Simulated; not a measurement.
The relaxed structure here is a generated cell of WSe2: the first start was made by placing the elements on the sites of a structure type, and the end was not matched to a known phase here, so it may be hypothetical. Known forms of WSe2 include space group No. 194.

A relaxed structure of WSe2. Space group Pnnm (No. 58), AFLOW prototype AB2_oP6_58_a_g (as in Fe2C). Calculation: r2SCAN (plane waves to 500 eV, PAW, scalar-relativistic).

```cif
data_Se4W2
_chemical_formula_sum 'W2 Se4'
_space_group_name_H-M_alt 'Pnnm'
_space_group_IT_number 58
_space_group_name_Hall '-P 2 2n'
_cell_length_a 5.62609
_cell_length_b 6.32075
_cell_length_c 3.31365
_cell_angle_alpha 90.000
_cell_angle_beta 90.000
_cell_angle_gamma 90.000
loop_
_atom_site_label
_atom_site_type_symbol
_atom_site_symmetry_multiplicity
_atom_site_Wyckoff_symbol
_atom_site_fract_x
_atom_site_fract_y
_atom_site_fract_z
_atom_site_occupancy
W1 W 2 d 0.50000 0.00000 0.00000 1
Se1 Se 4 g 0.20486 0.14766 0.50000 1
```

```json
{
 "volume_per_atom": "19.64 Å³",
 "density": "9.63 g/cm³",
 "band_gap": "no gap (metallic)",
 "Density of states at the Fermi level": "about 0.47 states/eV/atom (0.05 eV Fermi–Dirac broadening, 8×8×14 k-mesh)",
 "shortest_distances": "Se–W 2.51 Å; Se–Se 2.97 Å; W–W 3.31 Å",
 "k-mesh": "8×8×14"
}
```

Band energies at high-symmetry points (eV from the Fermi level; labels of this space group; no spin-orbit coupling), from −5 eV up to 4.5 eV:

```csv
point,energies
Γ,-4.97 -4.16 -3.68 -3.36 -3.29 -2.12 -1.75 -1.26 -0.49 -0.19 -0.15 -0.02 0.06 0.18 0.81 3.33
X,-4.65 -4.65 -4.52 -4.52 -3.44 -3.44 -1.68 -1.68 -1.37 -1.37 -1.36 -1.36 1.35 1.35 1.61 1.61 3.54 3.54 4.27 4.27
S,-4.53 -4.53 -3.56 -3.56 -3.40 -3.40 -2.88 -2.88 -1.88 -1.88 -0.53 -0.53 0.11 0.11 1.93 1.93 4.06 4.06 4.27 4.27
Y,-4.53 -4.53 -3.25 -3.25 -1.78 -1.78 -1.69 -1.69 -0.94 -0.94 1.24 1.24 1.44 1.44 3.46 3.46 3.94 3.94
Z,-4.43 -4.43 -4.31 -4.31 -2.35 -2.35 -0.11 -0.11 1.65 1.65 2.26 2.26 2.54 2.54 4.32 4.32
U,-4.56 -4.56 -3.73 -3.73 -1.09 -1.09 -0.36 -0.36 -0.06 -0.06 2.27 2.27 3.43 3.43
R,-4.65 -4.65 -4.64 -4.64 -2.72 -2.72 -2.05 -2.05 -0.38 -0.38 0.68 0.68 2.23 2.23 3.63 3.63 4.42 4.42
T,-4.57 -4.57 -4.09 -4.09 -2.91 -2.91 -2.82 -2.82 -1.45 -1.45 1.29 1.29 2.37 2.37 3.60 3.60
```

No spin polarisation in the result.

It was reached from a disturbed copy of a P4₂/mnm (No. 136) cell (rutile type), against which it lies -0.08 eV/atom.
